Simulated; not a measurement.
Input:

BeO:
```cif
data_Be2O2
_chemical_formula_sum 'Be2 O2'
_space_group_name_H-M_alt 'P63mc'
_space_group_IT_number 186
_space_group_name_Hall 'P 6c -2c'
_cell_length_a 2.69278
_cell_length_b 2.69278
_cell_length_c 4.37264
_cell_angle_alpha 90.000
_cell_angle_beta 90.000
_cell_angle_gamma 120.000
loop_
_atom_site_label
_atom_site_type_symbol
_atom_site_symmetry_multiplicity
_atom_site_Wyckoff_symbol
_atom_site_fract_x
_atom_site_fract_y
_atom_site_fract_z
_atom_site_occupancy
Be1 Be 2 b 0.66667 0.33333 0.49990 1
O1 O 2 b 0.33333 0.66667 0.37760 1
```

This is the PBEsol-relaxed structure.

All from plane-wave PAW PBEsol, unless another level is named. Estimate the HSE06 gap on the PBEsol cell.

9.55 eV.

And the formation energy from the elements (no fitted shifts)?

-2.78 eV/atom.

What about the weight of the valence-edge state by species (Voronoi cells)?

O 90 %, Be 10 %.

Space group P6_3mc (wurtzite). Symmetry was held in the PBEsol relaxation; phonons on a q-mesh show no instability. The references are the lowest solids computed at this level, not always the standard phases (solids in place of the gases).

Potentials: the earlier of the program's two PAW sets. The files were generated under PBE; for other functionals the program regenerates the frozen cores, and for LDA and PBEsol the local potential too.
